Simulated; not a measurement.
# Calculated with an electronic-structure code: KCd₄Si₃, settings compared

The command:

```bash
dft run input.yaml --threads 1 --pin off --max-ram 2560MiB --backend cpu --events-out ev --progress --plain --runs-dir out
```

The input file (plane waves):

```yaml
crystal:
  lattice:
    - [4.261443, 0.0, 0.0]
    - [-2.130722, 3.690521, 0.0]
    - [-2.130722, 1.230174, 11.727091]
  atoms:
    - { symbol: K, position: [0.5, 0.5, 0.5] }
    - { symbol: Cd, position: [0.08647, 0.91353, 0.25941] }
    - { symbol: Cd, position: [0.91353, 0.08647, 0.74059] }
    - { symbol: Cd, position: [0.30242, 0.69758, 0.90726] }
    - { symbol: Cd, position: [0.69758, 0.30242, 0.09274] }
    - { symbol: Si, position: [0.231, 0.769, 0.693] }
    - { symbol: Si, position: [0.769, 0.231, 0.307] }
    - { symbol: Si, position: [0.0, 0.0, 0.0] }
  symmetry: { tolerance: 0.0003 }
kpoints:
  mp_grid: { grid: [5, 5, 5], shift: [0, 0, 0] }
magnetization:
  spin_polarized: false
scf:
  occupations: { method: fermi_dirac }
hamiltonian:
  pseudopotentials: { kind: paw }
  xc: pbe
basis:
  ecutwfc: 420
output:
  forces: true
  stress: true
  eigenvalues: true
```

Origin of the cell: a known structure type with other elements, at an estimated volume, so it need not be a known compound.

The smearing width isn't typed, so it takes its default of 0.1 eV.

Output of this run (shortened):

```
Warning: crystal.lattice misses the space group found at crystal.symmetry.tolerance 3.0e-4 in a digit that the deck types, which is why this is a warning: making the lattice exact moves one o […]
Pseudopotentials: kind: paw
Pseudopotential: K, paw, valence charge 9, recommended cutoff 420 eV (normal), K.paw
Pseudopotential: Cd, paw, valence charge 20, recommended cutoff 420 eV (normal), Cd.paw
Pseudopotential: Si, paw, valence charge 4, recommended cutoff 420 eV (normal), Si.paw
Functional definition: PBE
  exchange = pbe_x(kappa = kappa, mu = beta*pi^2/3)
  correlation = pbe_c(beta = beta)
Crystal: 8 atoms, lattice volume = 184.431 Å³
Basis set: ecut = 420 eV, 3615 PW (Γ), exchange–correlation on 60×60×162 points (8 copies of the dense FFT grid, shifted against one another)
Bands: 61, of which v1, the nominal top of the filled ones, is band 51 counted from 1 (50 counted from 0)
Symmetry: 12 space group operations
[… 8 lines left out …]
Initial density: superposition of atomic densities (neutral atoms: chi_scale 0, normalization atom), corrected by the library's trained network
Functional: x = pbe(κ = 0.804, μ = 0.219515), c = pbe(β = 0.066725)
SCF iter   1: F=—  HF=-36460.786757 eV  Δρ=2.66e-3  dr2=4.80e-2  defer=7
SCF iter   2: F=—  HF=-36460.778368 eV  Δρ=1.33e-3  dr2=5.98e-3  defer=19
SCF iter   3: F=—  HF=-36460.777851 eV  Δρ=4.74e-4  dr2=9.76e-4  defer=19
SCF iter   4: F=—  HF=-36460.777635 eV  Δρ=1.54e-4  dr2=5.73e-5  defer=19
SCF iter   5: F=—  HF=-36460.777357 eV  Δρ=3.49e-5  dr2=2.44e-6  defer=19
SCF iter   6: F=—  HF=-36460.777358 eV  Δρ=1.36e-5  dr2=3.13e-7  defer=18
SCF iter   7: F=-36460.777359 eV  HF=-36460.777359 eV  Δρ=4.87e-6  dr2=5.23e-8
SCF 1 converged in 7 iterations: F = -36460.777359 eV  dr2 = 5.23e-8
SCF converged after 7 iterations
Free energy (F): -36460.777359 eV
Harris-Foulkes:  -36460.777359 eV  (|F-HF|=1.96e-8)
Internal energy: -36460.701450 eV  (E = F + TS)
E sigma→0 (E₀):  -36460.739404 eV
Entropy (-TS):   -0.075909 eV (-9.489 meV/atom)
Fermi energy:    9.525541 eV
--- Per-component energies (eV) ---
  E_band       = -1976.425465
  E_kinetic    = 2395.995260
  E_local      = -18693.774768  (includes V_loc(G=0)·N_el)
  E_nonlocal   = 217.783464
  E_hartree    = 8741.124954
  E_xc         = -1012.262066
  E_vxc        = -1197.869612  (∫ρ·V_xc dr)
  E_paw        = -18643.203757  (= ΣΔE_a)
  E_vpaw       = -2180.819776  (= ΣTr[D̂ρ^β])
  E_aug_tail   = 0.000070  (compensation charges beyond the density's cutoff)
  E_ewald      = -9466.364607
  E_smearing   = -0.075909  (= −TS)
  Σ components = -36460.777359   (vs F -36460.777359, Δ=0.00e0)
--- Forces (eV/Å), atoms counted from 1 ---
  atom   1  K      0.000000     0.000000     0.000000
  atom   2  Cd     0.000000    -0.000000    -0.200422
  atom   3  Cd    -0.000000     0.000000     0.200422
  atom   4  Cd    -0.000000     0.000000     0.505441
  atom   5  Cd     0.000000    -0.000000    -0.505441
  atom   6  Si     0.000000    -0.000000    -0.771952
  atom   7  Si    -0.000000     0.000000     0.771952
  atom   8  Si     0.000000    -0.000000     0.000000
  max |Σ_I F_I| component: 2.78e-17 eV/Å
--- Stress (GPa, compression-positive) ---
        7.599007       0.000000       0.000000
        0.000000       7.599007      -0.000000
        0.000000      -0.000000       6.042408
  P = ⅓ Tr σ = 7.0801 GPa (70.801 kbar)
```

The same input was run again with these changes:

1. `accuracy` default → medium; `kpoints.mp_grid.shift` [0, 0, 0] → [0.5, 0.5, 0.5]; `kpoints.mp_grid.grid` [5, 5, 5] → [2, 2, 2]
2. `kpoints.mp_grid.grid` [5, 5, 5] → [2, 2, 2]; `scf.mixing.algorithm` default → anderson; `scf.mixing.beta` default → 0.05; `scf.mixing.ndim` default → 8; `scf.mixing.preconditioner` default → none
3. `kpoints.mp_grid.shift` [0, 0, 0] → [0.5, 0.5, 0.5]; `scf.occupations.method` fermi_dirac → tetrahedron; `basis.ecutwfc` 420 → "33.1 Ry"
4. `kpoints.mp_grid.grid` [5, 5, 5] → [1, 1, 1]; `scf.max_iter` default → 60

```tsv
run	end	SCF iterations	P (GPa)	max force component (eV/Å)	moment (μB)	ΔE(σ→0) (meV/atom)
base	converged	7	7.08	0.772	–	0
1	converged	9	7.11	0.671	–	-53.05
2	converged	14	7.64	1.355	–	283.73
3	converged	9	7.17	0.646	–	20.57
4	converged	12	21.59	1.951	–	2784.11
```

Energies are compared only where functional, datasets, charge and starting cell are the same.

Not properties of the system: run 1 (too coarse or loose: `kpoints.mp_grid.grid` = [2, 2, 2]), run 2 (too coarse or loose: `kpoints.mp_grid.grid` = [2, 2, 2]), run 4 (one k-point for a small cell).

Caveats of the base run: no moments, though an odd count or open d shells may carry them; the k mesh is coarse if the cell is a metal.

Run 1: the k mesh keeps only part of the crystal's symmetry.
Run 3: forces and stress under tetrahedra may miss the slope of the energy; the k mesh keeps only part of the crystal's symmetry.

Time of the base run: 12 s on 1 thread of Arm Neoverse V1, on a shared host, peak memory 0.49 GiB, from the program's own first density.
